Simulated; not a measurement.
Sn (beta-Sn type, space group I4_1/amd)

```
Sn
1.0
   -2.97350     2.97350     1.60615
    2.97350    -2.97350     1.60615
    2.97350     2.97350    -1.60615
Sn
2
Direct
  0.75000   0.25000   0.50000
  0.00000   0.00000   0.00000
```

In this cell atom 2 (Sn, nearest neighbour Sn at 3.080 Å; its periodic images, 3.21 Å or more away, move with it) is moved by s along Cartesian [110], unit vector (0.707, 0.707, 0.000); all other atoms and the cell stay fixed.

Calculation: PBE (plane waves to 420 eV, PAW, scalar-relativistic). k mesh 13×13×13 (Γ-centred), Fermi-Dirac smearing 0.05 eV. E stands for the smeared free energy. With partly filled bands, energies and forces of such displacements shift with the k mesh and the smearing. Sn was relaxed with its symmetry unable to fall. The zero of ΔE is the undisplaced structure. The last digit holds for this mesh only.

```
s (Å)   ΔE (meV/cell)
------  -------------
-0.920       withheld
-0.736          944.0
-0.552          516.4
-0.368          220.9
-0.184           54.1
0.000             0.0
0.184            54.1
0.368           220.9
0.552           516.4
0.736           944.0
0.920        withheld
```

Question: Fit an even polynomial form (powers 2, 4, 6) to the given rows and predict ΔE at s = -0.920.

Answer: Least squares on the 9 given rows: ΔE = (1567)·s² + (539.8)·s⁴ + (-397.7)·s⁶, in meV/cell with s in Å; root-mean-square residual 0.24 meV/cell. At -0.920 the fit gives 1471.9 meV/cell; the calculation gives 1511.8 meV/cell, so the extrapolation is off by -39.9 (-2.6 %). The quadratic term alone would give 1326.3 meV/cell.

(A displaced cell: forces are minus the slopes of the energy, force constants its curvatures, and phonons follow from these.)
